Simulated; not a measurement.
ZrSiS:
```cif
data_S2Si2Zr2
_chemical_formula_sum 'Zr2 Si2 S2'
_space_group_name_H-M_alt 'P4/nmm :1'
_space_group_IT_number 129
_space_group_name_Hall 'P 4ab 2ab -1ab'
_cell_length_a 3.49780
_cell_length_b 3.49780
_cell_length_c 7.97355
_cell_angle_alpha 90.000
_cell_angle_beta 90.000
_cell_angle_gamma 90.000
loop_
_space_group_symop_operation_xyz
  'x, y, z'
  '-y+1/2, x+1/2, z'
  '-x, -y, z'
  'y+1/2, -x+1/2, z'
  'x+1/2, -y+1/2, -z'
  '-y, -x, -z'
  '-x+1/2, y+1/2, -z'
  'y, x, -z'
  '-x+1/2, -y+1/2, -z'
  'y, -x, -z'
  'x+1/2, y+1/2, -z'
  '-y, x, -z'
  '-x, y, z'
  'y+1/2, x+1/2, z'
  'x, -y, z'
  '-y+1/2, -x+1/2, z'
loop_
_atom_site_label
_atom_site_type_symbol
_atom_site_symmetry_multiplicity
_atom_site_Wyckoff_symbol
_atom_site_fract_x
_atom_site_fract_y
_atom_site_fract_z
_atom_site_occupancy
Zr1 Zr 2 c 0.50000 0.00000 0.27147 1
Si1 Si 2 a 0.00000 0.00000 0.00000 1
S1 S 2 c 0.00000 0.50000 0.37979 1
```

Relaxed at zero pressure with LDA in a plane-wave PAW code.

Q: The volume is lowered by 6 % and shape and atoms relax at that volume. What pressure results, and how do the axes share the change?

A: 10.5 GPa; a -2.0 %, b -2.0 %, c -2.2 %; the energy rises by 30 meV/atom.

Q: Give the new structure.

A: 
Space group P4/nmm, origin choice 1 (No. 129); a = b = 3.429 Å, c = 7.798 Å, α = β = γ = 90.00°

```tsv
atom	site	symmetry	x	y	z
Zr	2c	4mm	0.5000	0.0000	0.2727
Si	2a	-4m2	0.0000	0.0000	0.0000
S	2c	4mm	0.0000	0.5000	0.3810
```

The phase is kept; no other phase was compared at this pressure.

The workflow started from a Materials Project entry (that database holds measured and hypothetical structures alike); the Crystallography Open Database files this formula in space group No. 129, but the cells were not matched. Whether it is the stable phase at ambient conditions was not checked. Symmetry was held in the LDA relaxation; of distortions, only those at the zone centre were tested. No spin polarisation was allowed.

Potentials: the later of the program's two PAW sets.
